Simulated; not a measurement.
Nb$_{2}$O$_{5}$ in space group C2/c (No. 15; Nb on 8f, O on 8f, O on 4e, O on 8f) under volume change, r²SCAN in a plane-wave PAW code, shape and atoms relaxed at each volume.

```
V (Å³/atom)  E − E(relaxed) (meV/atom)  P (GPa)  gap on the k-mesh (eV)
-----------  -------------------------  -------  ----------------------
10.987                             ___      ___                     ___
11.349                             ___      ___                     ___
11.711                             3.9     3.53                    3.16
12.074                             0.0     0.00                    3.08
12.436                             3.6    -3.12                    2.99
12.798                            13.8    -5.89                    2.92
13.160                            29.9    -8.19                    2.88
```

### Question
Complete the blanks.

### Answer

- 11.349, E − E(relaxed) (meV/atom): 16.4
- 11.349, P (GPa): 7.60
- 11.349, gap on the k-mesh (eV): 3.24
- 10.987, E − E(relaxed) (meV/atom): 38.7
- 10.987, P (GPa): 12.22
- 10.987, gap on the k-mesh (eV): 3.30

### Question
What does a third-order Birch–Murnaghan fit give for V₀, B₀ and B′?

### Answer
V₀ = 12.07 Å³/atom, B₀ = 111 GPa, B′ = 3.4.

### Question
Fit a straight line to the gap against ln V over all seven volumes. What average response to pressure does it give, taking B₀ for the bulk modulus?

### Answer
dE_g/d ln V ≈ -2.5 eV, so dE_g/dP = −(dE_g/d ln V)/B₀ ≈ 22 meV/GPa (for the gap sampled on this mesh).

The first step of the workflow began from a Materials Project structure, measured or hypothetical; the Crystallography Open Database files this formula in space group No. 15, but the cells were not matched. Its standing as an ambient phase is unchecked. The r²SCAN relaxation kept the symmetry of its start; whether a distortion lowers the energy is not shown. No spin polarisation was allowed. Spin–orbit coupling is left out wherever it is not named.

Potentials: the earlier of the program's two PAW sets. The files were generated under PBE; for other functionals the program regenerates the frozen cores, and for LDA and PBEsol the local potential too.
